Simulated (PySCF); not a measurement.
# Data sheet of the cation CClF2+ (charge +1, singlet; SMILES F[C+](F)Cl)

**Molecular properties.** Highest occupied level: -16.17 eV (PBE/def2-TZVPD, PySCF) [1]. Highest occupied level: -17.78 eV (PBE0/def2-TZVPD, PySCF) [2]. Highest occupied level: -16.56 eV (r2SCAN/def2-TZVPD, PySCF) [1]. Mean static polarisability: 25.2 bohr³ (PBE/def2-TZVPD, PySCF) [1]. Mean static polarisability: 24.2 bohr³ (PBE0/def2-TZVPD, PySCF) [2]. Mean static polarisability: 24.4 bohr³ (r2SCAN/def2-TZVPD, PySCF) [1]. Orbital gap: 4.89 eV (PBE/def2-TZVPD, PySCF) [1]. Orbital gap: 7.55 eV (PBE0/def2-TZVPD, PySCF) [2]. Orbital gap: 5.48 eV (r2SCAN/def2-TZVPD, PySCF) [1].

[1] gas phase, geometry ωB97X-D3(BJ)/def2-TZVP. [2] gas phase, geometry PBE0-D3(BJ)/def2-TZVP.

Each value carries the errors of the level beside it; levels differ from row to row.
